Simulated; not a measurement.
## Varying the input for LiHfSe$_{2}$

The reference input for the program (plane-wave DFT with PAW):

```yaml
crystal:
  lattice:
    - [3.7059775173, 0.0, 0.0]
    - [-1.8529887587, 3.2094706758, 0.0]
    - [0.0, 0.0, 6.5995639705]
  atoms:
    - { symbol: Li, position: [0.0, 0.0, 0.5] }
    - { symbol: Hf, position: [0.0, 0.0, 0.0] }
    - { symbol: Se, position: [0.33333333, 0.66666667, 0.24830339] }
    - { symbol: Se, position: [0.66666667, 0.33333333, 0.75169661] }
basis:
  ecutwfc: 420
kpoints:
  mp_grid: { grid: [6, 6, 2] }
hamiltonian:
  xc: pbe
scf:
  occupations: { method: gaussian, width: 0.1 }
output:
  forces: true
  stress: true
  eigenvalues: true
```

Command:

```bash
dft run input.yaml --threads 1 --pin off --max-ram 1331MiB --backend cpu --events-out ev --progress --plain --runs-dir out
```

The run converges in 6 SCF iterations on 14 irreducible k-points: pressure 1.47 GPa, largest force 0.277 eV/Å, no gap.

The inputs are trials, many of them unsound on purpose. Their numbers show the effect of the settings and aren't properties of the material. Each trial's input is given as a difference from the reference's; energies are extrapolated to zero smearing where there is one, and pressure is positive in compression.

**Question.** Trial 1:

```diff
 crystal:
   lattice:
-    - [3.7059775173, 0.0, 0.0]
-    - [-1.8529887587, 3.2094706758, 0.0]
-    - [0.0, 0.0, 6.5995639705]
+    - [3.6004702396, 0.0, 0.0]
+    - [-1.8002351198, 3.118098693, 0.0]
+    - [0.0, 0.0, 6.4116777717]
 basis:
-  ecutwfc: 420
+  ecutwfc: 500
+  xc_grid: 3
 kpoints:
-  mp_grid: { grid: [6, 6, 2] }
+  mp_grid: { kspacing: 1.0 }
 hamiltonian:
-  xc: pbe
+  xc: r2scan
+  hubbard: { sites: [{ species: Li, l: p, u_eff: 3.0, u: 4.0 }] }
 scf:
+  max_iter: 54
 output:
-  stress: true
+  stress: false
```

What happens?

**Answer.** The program refuses the input:

```text
Error: inconsistent input (hamiltonian.hubbard.sites[].u_eff, hamiltonian.hubbard.sites[].u, hamiltonian.hubbard.sites[].exx): hamiltonian.hubbard: set exactly one of `u_eff:` (Dudarev), `u:`/`j:` (Liechtenstein), or `exx:` (on-site exact exchange) on an entry
```

Next try, with these keys changed back:

```diff
 hamiltonian:
-  hubbard: { sites: [{ species: Li, l: p, u_eff: 3.0, u: 4.0 }] }
```

The run converges in 10 SCF iterations on 3 irreducible k-points: largest force 0.909 eV/Å, no gap.

**Question.** Trial 2:

```diff
 basis:
-  ecutwfc: 420
+  ecutwfc: "0.4 keV"
 scf:
+  n_extra_bands: 8
+  max_iter: 57
```

What happens?

**Answer.** The program refuses the input:

```text
Error: YAML parse error: error: line 12 column 12: unknown unit factor `keV`
```

Next try, with these keys changed back:

```diff
 basis:
-  ecutwfc: "0.4 keV"
+  ecutwfc: 420
```

The run converges in 6 SCF iterations on 14 irreducible k-points: the reference's energy to 0.01 meV per atom, pressure 1.47 GPa, largest force 0.277 eV/Å, no gap.

**Question.** Trial 3:

```diff
 scf:
-  occupations: { method: gaussian, width: 0.1 }
+  occupations: { method: fermi_dirac, width: "0.02 Ry" }
+accuracy: medium
```

How does this run end?

**Answer.** The run converges in 6 SCF iterations on 14 irreducible k-points: energy 3.13 meV per atom below the reference, pressure 1.97 GPa, largest force 0.248 eV/Å, no gap.

**Question.** Trial 4:

```diff
 basis:
-  ecutwfc: 420
+  ecutwfc: 0
 hamiltonian:
+  pseudopotentials: { kind: nc }
 scf:
-  occupations: { method: gaussian, width: 0.1 }
+  occupations: { method: cold, width: "0.01 Ry" }
+  mixing: { algorithm: anderson }
+  max_iter: 59
 output:
-  forces: true
-  stress: true
+  forces: false
+  stress: false
```

What does the program give?

**Answer.** The program refuses the input:

```text
Error: invalid value for `basis.ecutwfc`: must be finite and > 0; got 0 eV
```

Next try, with these keys changed back:

```diff
-basis:
-  ecutwfc: 0
+basis: {}
```

The run converges in 10 SCF iterations on 14 irreducible k-points: at 1170 eV, the cutoff that these potentials take when none is typed, no gap.

**Question.** Trial 5:

```diff
 hamiltonian:
-  xc: pbe
+  xc: lda
+  dispersion: d3bj
 scf:
+  max_iter: 80
+  convergence: { dr2_threshold: "1e-5 eV" }
```

How does this run end?

**Answer.** The run converges in 6 SCF iterations on 14 irreducible k-points: pressure -7.48 GPa, largest force 0.108 eV/Å, no gap. It warns that the dispersion damping is borrowed from another functional; that the SCF threshold is loose for the forces; that the SCF threshold is loose for the stress.

**Question.** Trial 6 (atom left out):

```diff
 crystal:
   atoms:
-    - { symbol: Se, position: [0.66666667, 0.33333333, 0.75169661] }
 kpoints:
-  mp_grid: { grid: [6, 6, 2] }
+  mp_grid: { grid: [3, 3, 1] }
```

What does the program give?

**Answer.** The run converges in 10 SCF iterations on 3 irreducible k-points: pressure -5.42 GPa, largest force 0.243 eV/Å, no gap.